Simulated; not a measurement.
Question: BaZrS3 in space group Pnma (No. 62; Ba on 4c, Zr on 4b, S on 4c, S on 8d) is relaxed with PBE (plane waves, PAW). What lattice parameters of the conventional cell result?

Answer: a = 7.162 Å, b = 10.032 Å, c = 7.030 Å.

Question: Give the free coordinates with the occupied sites.

Answer: In one choice of origin and axes:

| atom | site | symmetry | x | y | z |
|---|---|---|---|---|---|
| Ba | 4c | .m. | 0.0513 | 0.2500 | 0.0114 |
| Zr | 4b | -1 | 0.0000 | 0.0000 | 0.5000 |
| S | 4c | .m. | 0.0070 | 0.7500 | 0.4350 |
| S | 8d | 1 | 0.2898 | 0.0341 | 0.2900 |

Question: Is it a metal or does it have a gap at this level?

Answer: A gap of 1.06 eV, direct.

The PBE relaxation kept the symmetry of its start. No spin polarisation was allowed. Spin–orbit coupling is left out wherever it is not named.

Potentials: the later of the program's two PAW sets.
